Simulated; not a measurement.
# Energy ranking of LaTiN2 structures

All numbers below come from an electronic-structure code, DFT PBE, scalar-relativistic, plane waves, PAW. Settings: cutoff 420 eV, Γ-centred meshes spaced at most about 0.3 Å⁻¹, and about 0.25 Å⁻¹ or finer for metals (2π included), Gaussian smearing. No spin polarisation.

The zero of energy is the elements' standard structures at the same level (N₂ as a molecule); no fitted shifts are applied.

All energies are static (0 K, no zero-point motion). The comparison covers the computed candidates alone.

Invented guesses were relaxed alike, and ends that match in structure were merged. ΔE counts from the first row. Coordination counts N atoms around La and Ti (those within 1.25 times the shortest such distance or 1.15 times the sum of covalent radii, 1.27 where that leaves under three; the shortest distance is added where it exceeds 1.18 times the sum of covalent radii). The ends were matched against large subsets of the Crystallography Open Database and the Materials Project, so a missing match doesn't prove that a structure is unreported.

```tsv
#	reached from	type and space group	atoms	Å³/atom	coordination	ΔE (meV/atom)	gap on mesh (eV)	in databases
1	SrCdO2 type (P4/mmm)	P4/mmm (No. 123)	4	14.5	La 6, Ti 6	0	0.00	no match
2	YAuO2 type (P6_3/mmc)	P6_3/mmc (No. 194)	8	14.9	La 2, Ti 6	188	0.00	no match
3	CeNiC2 type (Amm2)	Amm2 (No. 38)	4	16.5	La 4, Ti 4	208	0.00	no match
4	CsGaO2 type (Fd-3m)	Fd-3m (No. 227)	8	19.3	La 12 from 3.5 Å, Ti 4	362	0.00	no match
```

The lowest: Space group P4/mmm (No. 123), tetragonal, a = 3.469 Å, c = 4.813 Å. La has 6 N at 2.41–2.45 Å and 8 Ti at 3.44 Å; Ti is surrounded by 6 N at 2.41–2.45 Å and 8 La at 3.44 Å; around N on its first site lie 2 Ti at 2.41 Å and 4 La at 2.45 Å; around N on its second site lie 2 La at 2.41 Å and 4 Ti at 2.45 Å. Its energy over the elements is −0.89 eV/atom. A negative formation energy is needed for stability but isn't enough: competing phases decide. An observed structure of this formula, if there is one, may be missing.

```
CELL_PARAMETERS angstrom
3.46873 0.00000 0.00000
0.00000 3.46873 0.00000
0.00000 0.00000 4.81305
ATOMIC_POSITIONS crystal
La 0.00000 0.00000 0.00000
Ti 0.50000 0.50000 0.50000
N 0.50000 0.50000 0.00000
N 0.00000 0.00000 0.50000
```

The second: Space group P6_3/mmc (No. 194), hexagonal, a = 3.233 Å, c = 13.151 Å. La is surrounded by 2 N at 2.27 Å, 6 La at 3.23 Å and 6 Ti at 3.78 Å; Ti is surrounded by 6 N at 2.13 Å, 6 Ti at 3.23 Å and 6 La at 3.78 Å; around N lie 3 Ti at 2.13 Å and 1 La at 2.27 Å. Counting N atoms around La and Ti, the first has La 6, Ti 6 and the second has La 2, Ti 6. Cells relaxed within their symmetry can be saddle points. Some types were kept out of the candidates beforehand, so the set may lack a known form.
